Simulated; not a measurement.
## YbTl across functionals

```xyz
2
Lattice="3.8599 0.0000 0.0000 0.0000 3.8599 0.0000 0.0000 0.0000 3.8599" Properties=species:S:1:pos:R:3 pbc="T T T"
Yb    1.9299    1.9299    1.9299
Tl    0.0000    0.0000    0.0000
```

Atom numbers follow the list: Yb1, Tl2.

Structure from Materials Project entry mp-11576 (possibly hypothetical), not relaxed further.

Semilocal functionals without a Hubbard term describe localised f shells poorly; where the shell is localised, the real material differs.

No spin–orbit coupling, which matters for the heavy atoms here.

One fixed cell is solved with several functionals by all-electron LAPW, scalar-relativistically. A positive pressure means that the functional wants a larger cell.

Settings: a Γ-centred 9×9×9 k mesh, Fermi–Dirac smearing of 0.05 eV, basis error target 0.25 meV/atom, no spin polarisation.

(1) Order the settings by the pressure that they give at this fixed cell, lowest first.
A. PBE
B. LDA
C. PBEsol
D. r²SCAN

Answers

(1) B (-4.81 GPa), C (-2.81 GPa), D (-1.87 GPa), A (-0.08 GPa).

Run times: 4 timed runs behind this (inputs of 2 atoms) needed 34 to 60 s of wall time each, on one thread of Arm Neoverse V1 (where recorded). Some hosts were shared, and the program was a development build.
